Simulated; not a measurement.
Ga₂S₃:
```xyz
5
Lattice="3.5931 0.0000 0.0000 -1.7965 3.1117 0.0000 0.0000 0.0000 38.0000" Properties=species:S:1:pos:R:3 pbc="T T F"
S      1.7965     1.0372    16.0532
Ga     0.0000     0.0000    17.0915
S      0.0000     0.0000    19.2782
Ga     0.0000     2.0745    20.8201
S      1.7965     1.0372    21.9468
```
The layer is periodic in x and y and isolated along z.

Relaxed with r²SCAN+D4.

Tabulate the total density of states from the unnamed program at the r²SCAN+D4 level (PAW).

States/eV per cell of 5 atoms, means over 0.25 eV bins, energy of the bin centre from the valence-band maximum.

```tsv
E (eV)	total
-7.85	0.00
-7.60	0.28
-7.35	2.15
-7.10	1.26
-6.85	0.88
-6.60	0.84
-6.35	3.95
-6.10	1.59
-5.85	0.89
-5.60	0.68
-5.35	0.57
-5.10	0.73
-4.85	0.85
-4.60	0.89
-4.35	4.24
-4.10	3.37
-3.85	2.88
-3.60	4.51
-3.35	2.82
-3.10	1.83
-2.85	3.44
-2.60	3.24
-2.35	3.72
-2.10	3.25
-1.85	2.34
-1.60	2.09
-1.35	2.13
-1.10	2.62
-0.85	4.47
-0.60	2.80
-0.35	4.73
-0.10	1.95
0.15	0.00
0.40	0.00
0.65	0.00
0.90	0.00
1.15	0.00
1.40	0.00
1.65	0.00
1.90	0.00
2.15	0.12
2.40	1.02
2.65	1.45
2.90	3.08
3.15	3.04
3.40	2.06
3.65	2.18
3.90	2.79
4.15	2.10
4.40	1.07
4.65	1.65
4.90	2.17
5.15	1.27
5.40	0.48
```

Space group P3m1 (polar In2Se3 (zinc-blende-like)-type). The layer was typed in or built on a layer type; whether it exists free-standing was not checked. The cell was relaxed with r²SCAN+D4 under the symmetry of its start; whether a distortion lowers the energy is not shown. Scalar-relativistic: spin–orbit coupling is off unless named, which matters more the heavier the elements.

Potentials: the later of the program's two PAW sets.
